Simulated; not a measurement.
Question: YOF in space group R-3m (No. 166; Y on 6c, F on 6c, O on 6c) is relaxed with the unnamed program at the PBE level (PAW). What lattice parameters of the conventional cell result?

Answer: a = 3.820 Å, c = 19.108 Å.

Question: Give the free coordinates with the occupied sites.

Answer: In one choice of origin and axes:

```tsv
atom	site	symmetry	x	y	z
Y	6c	3m	0.0000	0.0000	0.2408
F	6c	3m	0.0000	0.0000	0.3701
O	6c	3m	0.0000	0.0000	0.1218
```

Question: Is it a metal or does it have a gap at this level?

Answer: A gap of 4.98 eV.

The workflow started from an entry of the Crystallography Open Database (COD). Whether it is the stable phase at ambient conditions was not checked. The cell was relaxed with PBE under the symmetry of its start; its stability against distortions is not shown here. The run is not spin-polarised. Scalar-relativistic: spin–orbit coupling is off unless named, which matters more the heavier the elements.

Potentials: the later of the program's two PAW sets.
